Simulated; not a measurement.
Relaxed hypothetical Ir (simple cubic):

```
CELL_PARAMETERS angstrom
      5.14057     0.00000     0.00000
      2.57029     2.57029     0.00000
      2.57029     0.00000     2.57029
ATOMIC_POSITIONS crystal
  Ir 0.00000 0.00000 0.00000
  Ir 0.50000 0.00000 0.00000
```

The atoms are displaced by Q × the pattern below (from a DFPT mode at R = (0.5, 0.5, 0.5), largest move 1; Q in Å), at fixed cell. It is one choice among 3 degenerate patterns. (q is in reciprocal vectors of the primitive cell; the cell shown is doubled to hold the pattern.)

| atom | x | y | z |
|---|---|---|---|
| Ir1 | 0.000 | 0.000 | 1.000 |
| Ir2 | 0.000 | 0.000 | -1.000 |

The numbers are results of PBE (plane waves to 420 eV, PAW, scalar-relativistic), not measurements. k mesh 18×18×18 (Γ-centred), Fermi-Dirac smearing 0.05 eV. The energy includes the smearing's −TS. With partly filled bands, energies and forces of such displacements shift with the k mesh and the smearing. On this mesh the relaxed cell isn't quite at rest: it carries a pressure of 0.1 GPa (compression positive) at the zero of the scan. Ir is run without spin polarisation. Ir was placed on the given prototype; in this space group it isn't among the measured cells at hand, so it is a hypothetical phase, unless it forms under other conditions; the measured ambient cells at hand have space group No. 225. Ir was relaxed with its symmetry unable to fall, and this structure is a saddle, not a minimum: phonons at q = (0.5, 0, 0) and (0.5, 0.5, 0) are imaginary, though the mode scanned here is not. Spin-orbit coupling is left out, though Ir is heavy. The zero of ΔE is the undisplaced structure. The last digit holds for this mesh only.

| Q (Å) | ΔE (meV/cell) |
|---|---|
| -0.1000 | 98.5 |
| -0.0833 | 65.0 |
| -0.0667 | withheld |
| -0.0500 | 24.3 |
| -0.0333 | 11.9 |
| -0.0167 | 3.3 |
| 0.0000 | 0.0 |
| 0.0167 | 3.3 |
| 0.0333 | 11.9 |
| 0.0500 | 24.3 |
| 0.0667 | withheld |
| 0.0833 | 65.0 |
| 0.1000 | 98.5 |

Q: Fit an even polynomial form (powers 2, 4, 6) to the given rows and predict ΔE at Q = 0.0667.

A: Least squares on the 11 given rows: ΔE = (10800)·Q² + (-466300)·Q⁴ + (3.712e7)·Q⁶, in meV/cell with Q in Å; root-mean-square residual 0.29 meV/cell. At 0.0667 the fit gives 42.1 meV/cell; the calculation gives 41.0 meV/cell, so the interpolation is off by 1.1 (+2.7 %). The quadratic term alone would give 48.0 meV/cell.

(A displaced cell: forces are minus the slopes of the energy, force constants its curvatures, and phonons follow from these.)
